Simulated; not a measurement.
Al2O3 (space group R-3)

```xyz
10
Lattice="2.3856 1.3773 4.4308 -2.3856 1.3773 4.4308 0.0000 -2.7547 4.4308" Properties=species:S:1:pos:R:3 pbc="T T T"
Al     0.0000     0.0000     0.0000
Al     0.0000     0.0000     6.6462
Al     0.0000     0.0000     4.0718
Al     0.0000     0.0000     9.2206
O     -1.4604    -0.0531     7.8644
O      1.4604     0.0531     5.4280
O      0.6843     1.2913     7.8644
O     -0.6843    -1.2913     5.4280
O      0.7762    -1.2382     7.8644
O     -0.7762     1.2382     5.4280
```

The atoms are displaced by Q × the pattern below (from a DFPT mode at Γ, largest move 1; Q in Å), at fixed cell.

```csv
atom,x,y,z
Al1,0.000,0.000,-0.466
Al2,0.000,0.000,0.322
Al3,0.000,0.000,-0.590
Al4,0.000,0.000,-0.590
O5,-0.858,0.353,0.372
O6,-0.858,0.353,0.372
O7,0.735,0.567,0.372
O8,0.735,0.567,0.372
O9,0.123,-0.920,0.372
O10,0.123,-0.920,0.372
```

Calculation: LDA (plane waves to 420 eV, PAW, scalar-relativistic). k mesh 8×8×8 (Γ-centred), Fermi-Dirac smearing 0.05 eV. The energy includes the smearing's −TS. Al2O3 was relaxed with its symmetry unable to fall. This structure of Al2O3 comes from the Materials Project and wasn't matched to a measured cell, so whether it has been observed is unchecked; the measured ambient cells at hand have space group No. 167. The zero of ΔE is the undisplaced structure.

```json
[
 {"Q (Å)": "-0.180", "ΔE (eV/cell)": "3.877"},
 {"Q (Å)": "-0.120", "ΔE (eV/cell)": "1.713"},
 {"Q (Å)": "-0.060", "ΔE (eV/cell)": "0.427"},
 {"Q (Å)": "0.000", "ΔE (eV/cell)": "0.000"},
 {"Q (Å)": "0.060", "ΔE (eV/cell)": "0.427"},
 {"Q (Å)": "0.120", "ΔE (eV/cell)": "1.713"},
 {"Q (Å)": "0.180", "ΔE (eV/cell)": "3.877"}
]
```

Question: Which DFPT wavenumber at Γ belongs to this mode?
A) 579 cm⁻¹
B) 450 cm⁻¹
C) 284 cm⁻¹
D) 722 cm⁻¹

Answer: D, 722 cm⁻¹. The curvature of the scan gives 722 cm⁻¹

(For displaced atoms, the force is minus the slope of the energy, and its curvature is a force constant, which sets phonon frequencies.)
